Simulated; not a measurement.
Relaxed Na$_{2}$Se (anti-fluorite):

```yaml
crystal:
  lattice:
    - [0.00000, 3.32212, 3.32212]
    - [3.32212, 0.00000, 3.32212]
    - [3.32212, 3.32212, 0.00000]
  atoms:
    - { symbol: Na, position: [0.25000, 0.25000, 0.25000] }
    - { symbol: Na, position: [0.75000, 0.75000, 0.75000] }
    - { symbol: Se, position: [0.00000, 0.00000, 0.00000] }
```

The atoms are displaced by Q × the pattern below (from a DFPT mode at Γ, largest move 1; Q in Å), at fixed cell. It is one choice among 3 degenerate patterns.

| atom | x | y | z |
|---|---|---|---|
| Na1 | 0.000 | 0.000 | 1.000 |
| Na2 | 0.000 | 0.000 | 1.000 |
| Se3 | 0.000 | 0.000 | -0.582 |

All values below come from LDA (plane waves to 420 eV, PAW, scalar-relativistic). k mesh 9×9×9 (Γ-centred), Fermi-Dirac smearing 0.05 eV. Na2Se was relaxed with its symmetry unable to fall.

```csv
Q (Å),−dE/dQ from forces (eV/Å)
-0.180,1.340
-0.150,1.125
-0.120,0.905
-0.090,0.682
-0.060,0.456
-0.030,0.228
0.000,0.000
0.030,-0.228
0.060,-0.456
0.090,-0.682
0.120,-0.905
0.150,-1.125
0.180,-1.340
```

### Question
What harmonic wavenumber does the curvature at Q = 0 give?

### Answer
169 cm⁻¹. E″ = 7.61 eV/Å², M = Σ mᵢ|uᵢ|² = 72.8 u, ν̃ = 521.5·√(|E″|/M).

(For displaced atoms, the force is minus the slope of the energy, and its curvature is a force constant, which sets phonon frequencies.)
